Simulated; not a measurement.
In plane-wave PAW PBE, PtRhN2 in the trigonal phase (R-3m; Rh on 3b, Pt on 3a, N on 6c) relaxes to a = 2.942 Å, c = 18.644 Å. Rh has 6 nearest neighbours from 2.06 Å (octahedral); Pt has 2 nearest neighbours from 1.95 Å (linear). Against the elements it lies at 576 meV/atom, with no fitted shifts.

Electronic character: metallic (no gap). The magnetic state found is non-magnetic (starting moments vanished).

The start of the workflow was typed in or built on a structure type; neither database checked (COD, Materials Project) lists it. Its standing as an ambient phase is unchecked. The PBE relaxation kept the symmetry of its start; its stability against distortions is not shown here. The workflow began spin-polarised and lost its moments. Its formation energy is positive at this level, so the cell may be metastable or incomplete. The references are the lowest solids computed at this level, not always the standard phases (solids in place of the gases). Scalar-relativistic: spin–orbit coupling is off unless named, which matters more the heavier the elements.

Potentials: the earlier of the program's two PAW sets.
